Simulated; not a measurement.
C:
```xyz
1
Lattice="1.7487 0.0000 0.0000 0.0000 1.7487 0.0000 0.0000 0.0000 1.7487" Properties=species:S:1:pos:R:3 pbc="T T T"
C      0.0000     0.0000     0.0000
```

A property workflow with plane-wave PAW LDA, all on one shared machine, so costs are rough. They are CPU times relative to one bare SCF run on the 23×23×23 mesh, and much of their spread comes from the meshes listed.

| step | k-mesh, cutoff | relative cost |
|---|---|---|
| first relaxation (coarse mesh), from a = 1.95 Å | 12×12×12, 420 eV | [?] |
| final relaxation | 23×23×23, 420 eV | 6 |
| SCF, bands and DOS | 23×23×23 (DOS: 35×35×35), 420 eV | 4 |
| elastic tensor (finite strains) | 48×48×48, 420 eV | [?] |
| six volumes for the equation of state | 23×23×23, 420 eV | 6 |

**Question.** Estimate the withheld costs.

**Answer.** 
- first relaxation (coarse mesh), relative cost: 3
- elastic tensor (finite strains), relative cost: 100

The first relaxation (coarser mesh, looser tolerances) ended 0.95 % from the final volume.

Space group Pm-3m (simple cubic). The start of the workflow was typed in or built on a structure type; neither database checked (COD, Materials Project) lists it. It is not the phase usual at ambient conditions (space group No. 194, 227). The LDA relaxation kept the symmetry of its start; its stability against distortions is not shown here. As this level gives no gap, shear constants depend on the k-mesh and smearing (Fermi–Dirac, 0.1 eV here).

Potentials: the earlier of the program's two PAW sets. The files were generated under PBE; for other functionals the program regenerates the frozen cores, and for LDA and PBEsol the local potential too.
